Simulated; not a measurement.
Relaxed CsSnBr3 (cubic perovskite):

```xyz
5
Lattice="5.8962 0.0000 0.0000 0.0000 5.8962 0.0000 0.0000 0.0000 5.8962" Properties=species:S:1:pos:R:3 pbc="T T T"
Cs     0.0000     0.0000     0.0000
Sn     2.9481     2.9481     2.9481
Br     0.0000     2.9481     2.9481
Br     2.9481     2.9481     0.0000
Br     2.9481     0.0000     2.9481
```

Level of theory: PBE (plane waves to 420 eV, PAW, scalar-relativistic). k mesh 5×5×5 (Γ-centred), Fermi-Dirac smearing 0.05 eV. CsSnBr3 was placed on the cubic-perovskite prototype; in this space group it isn't among the measured cells at hand, so whether it has been observed is unchecked. CsSnBr3 was relaxed with its symmetry unable to fall. The PAW data are the program's earlier set.

One atom of the cell was then moved (with its periodic images), all else fixed, and the forces (eV/Å) came out as:

```
atom     Fx     Fy      Fz
----  -----  -----  ------
Cs1   0.000  0.000   0.029
Sn2   0.000  0.000   0.226
Br3   0.000  0.000  -0.038
Br4   0.000  0.000   0.176
Br5   0.000  0.000  -0.394
```

Which atom was moved, and by which vector (Å)?

Br5, by (0.00, 0.00, 0.70), 0.70 Å in all.

(For displaced atoms, the force is minus the slope of the energy, and its curvature is a force constant, which sets phonon frequencies.)
